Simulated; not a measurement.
The relaxed structure here is a generated cell of MoS2: the first start was made by placing the elements on the sites of a structure type, and the end was not matched to a known phase here, so it may be hypothetical. Known forms of MoS2 include space group No. 160, 194.

The end point of a relaxation of MoS₂. All values below come from PBEsol (plane waves to 420 eV, PAW, scalar-relativistic).

```
CELL_PARAMETERS angstrom
      5.86098     0.00000     0.00000
      0.00000     5.86098     0.00000
      0.00000     0.00000     5.86098
ATOMIC_POSITIONS crystal
  Mo 0.00000 0.00000 0.00000
  Mo 0.50000 0.50000 0.00000
  Mo 0.00000 0.50000 0.50000
  Mo 0.50000 0.00000 0.50000
  S  0.36414 0.36414 0.36414
  S  0.86414 0.13586 0.63586
  S  0.63586 0.86414 0.13586
  S  0.13586 0.63586 0.86414
  S  0.63586 0.63586 0.63586
  S  0.13586 0.86414 0.36414
  S  0.36414 0.13586 0.86414
  S  0.86414 0.36414 0.13586
```

Question: Find the space group and the Wyckoff positions (tolerance 0.01 Å).

Answer: Space group Pa-3 (No. 205); a = 5.8610 Å, b = 5.8610 Å, c = 5.8610 Å, α = 90.00°, β = 90.00°, γ = 90.00°

```csv
atom,site,symmetry,x,y,z
Mo,4a,.-3.,0.0000,0.0000,0.0000
S,8c,.3.,0.3641,0.3641,0.3641
```

Question: Give the shortest distances between elements (the closest pairs, up to four, under 3.6 Å).

Answer: Mo–S 2.41 Å; S–S 2.76 Å.

```yaml
volume_per_atom: 16.78 Å³
band_gap: no gap (metallic)
Density of states at the Fermi level: about 0.73 states/eV/atom (0.05 eV Fermi–Dirac broadening, 7×7×7 k-mesh)
magnetic_moment: net 0.40 μB/atom, ferromagnetic
```

Spin state reached: ferromagnetic (net 0.40 μB/atom); other spin orders were not run from this start.

The run could not lose the symmetry of its start, so the end can be a saddle point.
